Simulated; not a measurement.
Unnamed-code input:

Unnamed-code input:
```yaml
crystal:
  lattice:
    - [2.0321301444, 1.1732508859, 3.7172110775]
    - [-2.0321301444, 1.1732508859, 3.7172110775]
    - [0.0, -2.3465017718, 3.7172110775]
  atoms:
    - { symbol: Sb, position: [0.228732703, 0.228732703, 0.228732703] }
    - { symbol: As, position: [0.771264297, 0.771264297, 0.771264297] }
kpoints:
  mp_grid: { grid: [12, 12, 12] }
hamiltonian:
  xc: r2scan
  pseudopotentials: { paw: { folder: ./paw }, kind: paw }
scf:
  occupations: { method: gaussian, width: 0.05 }
relax:
  f_tol: 0.01
  max_steps: 60
  cell: { stress_tol: 0.008 }
output: { eigenvalues: true }
```

Output (shortened):

```
Relaxation: its limit of steps is 60 (relax.max_steps)
Pseudopotentials: kind: paw
Pseudopotential: Sb, paw, valence charge 15
Pseudopotential: As, paw, valence charge 15
Functional definition: r2SCAN
Crystal: 2 atoms, lattice volume = 53.175 Å³
Basis set: ecut = 500 eV, 1333 PW (Γ), exchange–correlation on 144×144×144 points (64 copies of the dense FFT grid, shifted against one another)
Bands: 19, of which v1, the nominal top of the filled ones, is band 15 counted from 1 (14 counted from 0)
Symmetry: 6 space group operations
Space group: R3m (ITA 160), of the structure as read, at distance tolerance 3.8e-5 Å
k-points: 189 of 1728 (time reversal used)
PAW frozen core: Sb, regenerated for the run's functional
PAW frozen core: As, regenerated for the run's functional
Initial density: superposition of atomic densities (chi_scale 0.1, normalization cell, long waves kept (reshape's long-wave potential 0.00 eV rms))
Initial wavefunctions: pseudopotential atomic-orbital guess
Eigensolver: davidson
Functional: x = r2scan, c = r2scan; τ floored in thin density (d = 2e-4 eV/Å³)
all-band conjugate gradients solve this SCF's bands
SCF 1 converged in 9 iterations: F = -11363.788892 eV  dr2 = 1.41e-8
relax step   1: F+E_penalty+E_count = -11363.78889163 eV  Δ(F+E_penalty+E_count) = +0.000e0 eV  max|allowed force component| = 1.176e-3 eV/Å  Δτ_max = 0.0000 Å  P = +0.047 GPa  Ω = 53.175 Å³  (9 SCF iters, dr2 threshold 1.00e-7 eV, accepted)
density extrapolation: transplant  |δρ|_rms = 2.167e-2 e/Å³  SAD shift = 8.615e-3 e/Å³
Crystal: 2 atoms, lattice volume = 53.296 Å³
Initial density: handed on by an earlier stage of this run
Initial wavefunctions: those handed on with the density
SCF 2 converged in 6 iterations: F = -11363.788893 eV  dr2 = 2.04e-9
relax step   2: F+E_penalty+E_count = -11363.78889293 eV  Δ(F+E_penalty+E_count) = -1.298e-6 eV  max|allowed force component| = 2.062e-3 eV/Å  Δτ_max = 0.0014 Å  P = -0.031 GPa  Ω = 53.296 Å³  energy of the carried Pulay correction = -1.372e-5 eV  (6 SCF …
density extrapolation: transplant  |δρ|_rms = 2.166e-2 e/Å³  SAD shift = 1.748e-3 e/Å³
Crystal: 2 atoms, lattice volume = 53.293 Å³
Basis set: ecut = 500 eV, 1345 PW (Γ), exchange–correlation on 144×144×144 points (64 copies of the dense FFT grid, shifted against one another)
SCF 3 converged in 4 iterations: F = -11363.788906 eV  dr2 = 5.56e-9
relax step   3: F+E_penalty+E_count = -11363.78890635 eV  Δ(F+E_penalty+E_count) = -1.342e-5 eV  max|allowed force component| = 3.547e-3 eV/Å  Δτ_max = 0.0002 Å  P = -0.018 GPa  Ω = 53.293 Å³  energy of the carried Pulay correction = -1.383e-5 eV  (4 SCF …
density extrapolation: transplant  |δρ|_rms = 2.167e-2 e/Å³  SAD shift = 2.932e-3 e/Å³
Crystal: 2 atoms, lattice volume = 53.296 Å³
SCF 4 converged in 5 iterations: F = -11363.788909 eV  dr2 = 5.37e-10
relax step   4: F+E_penalty+E_count = -11363.78890859 eV  Δ(F+E_penalty+E_count) = -2.241e-6 eV  max|allowed force component| = 6.657e-4 eV/Å  Δτ_max = 0.0005 Å  P = +0.007 GPa  Ω = 53.296 Å³  energy of the carried Pulay correction = -1.451e-5 eV  (5 SCF …
Crystal: 2 atoms, lattice volume = 53.296 Å³
Initial wavefunctions: pseudopotential atomic-orbital guess (no wavefunctions were taken with the density)
SCF 5 converged in 6 iterations: F = -11363.788923 eV  dr2 = 3.31e-13
relax step   5: F+E_penalty+E_count = -11363.78892344 eV  Δ(F+E_penalty+E_count) = -1.486e-5 eV  max|allowed force component| = 6.671e-4 eV/Å  Δτ_max = 0.0000 Å  P = +0.007 GPa  Ω = 53.296 Å³  stress off target by 6.66e-3 GPa  SCF on the basis re-selected at …
SCF converged after 6 iterations
Stability not checked: this state was not tested for a lower state beside it, because too few of the mixer's solves of this state at the end of the SCF gave a …
Free energy (F): -11363.788923 eV
Harris-Foulkes:  -11363.788923 eV  (|F-HF|=3.64e-12)
Internal energy: -11363.788643 eV  (E = F + TS)
E sigma→0 (E₀):  -11363.788783 eV
Entropy (-TS):   -0.000281 eV (-0.140 meV/atom)
Fermi energy:    9.814903 eV
--- Per-component energies (eV) ---
  E_band       = -440.233886
  E_kinetic    = 258.125455
  E_local      = -3612.656949  (includes V_loc(G=0)·N_el)
  E_nonlocal   = -3.723695
  E_hartree    = 1786.195149
  E_xc         = -156.723386
  E_vxc        = -173.557674  (∫ρ·V_xc dr)
  E_paw        = -6590.194953  (= ΣΔE_a)
  E_vpaw       = -490.599066  (= ΣTr[D̂ρ^β])
  E_aug_tail   = 0.000059  (compensation charges beyond the density's cutoff)
  E_vtau       = 9.787702  (kinetic-family band-sum trace: ∫τ·v_τ [+ j·A + Jᵃ·Aᵃ] dr)
  E_ewald      = -3043.858987
  E_core_change = -0.951337  (= ΣΔE_core)
  E_smearing   = -0.000281  (= −TS)
  E_closure    =  0.000000  (closes the sum)
  Σ components = -11363.788923   (vs F -11363.788923, Δ=0.00e0)
--- Forces (eV/Å), atoms counted from 1 ---
  atom   1  Sb     0.00000000     0.00000000     0.00066711
  atom   2  As     0.00000000     0.00000000    -0.00066711
  max |Σ_I F_I| component: 2.94e-9 eV/Å
--- Stress (GPa, compression-positive) ---
        0.006610       0.000000       0.000000
        0.000000       0.006610       0.000000
        0.000000       0.000000       0.006656
  P = ⅓ Tr σ = 0.0066 GPa (0.066 kbar)
  The stress holds the Pulay correction. Without it, at fixed plane waves, as pw.x and ABINIT print it: P = -0.0112 GPa
  The stress includes an estimate of the error left by incomplete SCF convergence (largest component  0.0000 GPa …
--- Band table (eV; the first three rows and the last of 189) ---
  k-point 0: bands = ["-27.0623", "-27.0623", "-27.0441", "-27.0441", "-27.0347", "-20.5881", "-20.5881", "-20.5485", "-20.5485", "-20.5381", "-4.5146", "4.1282", "7.2847", "7.6986", "7.6986", "11.6599", "12.6602", "12.6602", "16.2345"]
  k-point 1: bands = ["-27.0622", "-27.0622", "-27.0441", "-27.0440", "-27.0347", "-20.5883", "-20.5875", "-20.5488", "-20.5487", "-20.5377", "-4.4308", "3.8105", "7.3252", "7.6517", "7.7254", "11.7528", "12.4574", "12.5457", "15.6973"]
  k-point 2: bands = ["-27.0622", "-27.0619", "-27.0440", "-27.0440", "-27.0345", "-20.5888", "-20.5857", "-20.5495", "-20.5492", "-20.5365", "-4.1816", "3.0139", "7.2631", "7.5325", "7.9621", "11.6207", "12.0918", "12.2051", "15.2823"]
  k-point 188: bands = ["-27.0621", "-27.0621", "-27.0436", "-27.0436", "-27.0344", "-20.5896", "-20.5896", "-20.5467", "-20.5467", "-20.5364", "-3.2826", "0.2050", "8.0404", "8.0404", "9.2847", "10.4546", "10.4546", "11.3784", "17.4709"]
  band table: 19 of 19 bands, residual norms ≤ 1.0e-3 eV
--- Relaxed structure (4 steps of the walk, 4 accepted, 1 SCFs on fresh bases) ---
  F+E_penalty+E_count = -11363.78892344 eV   max|allowed force component| = 6.671e-4 eV/Å   (the final SCF, on the basis selected at the relaxed cell)
to start a new deck from the relaxed geometry:
  cell:  # Å, volume = 53.2962 Å³
    - [2.0317366278547007, 1.1730236890143337, 3.7270999237768407]
    - [-2.0317366278547007, 1.1730236890143337, 3.7270999237768407]
    - [6.786436842396203e-19, -2.3460473780286675, 3.7270999237768407]
  atoms:
    - { symbol: Sb, position: [0.2285736809743838, 0.2285736809743838, 0.2285736809743838] }
    - { symbol: As, position: [0.7714233190256162, 0.7714233190256162, 0.7714233190256162] }
```

Cost: around 6 core-minutes (rough) on shared cores.

The first step of the workflow began from a Materials Project structure, measured or hypothetical; the Crystallography Open Database copy checked does not list it. COD files the formula under space group No. 166, so this cell is another polymorph or a model. Its standing as an ambient phase is unchecked. The r²SCAN relaxation kept the symmetry of its start; its stability against distortions is not shown here. A crystal of weakly bound layers computed without a dispersion correction: the cell and the soft elastic constants depend strongly on that. Scalar-relativistic: spin–orbit coupling is off unless named, which matters more the heavier the elements.

Potentials: the earlier of the program's two PAW sets. The files were generated under PBE; for other functionals the program regenerates the frozen cores, and for LDA and PBEsol the local potential too.

The unnamed code is a plane-wave DFT program.
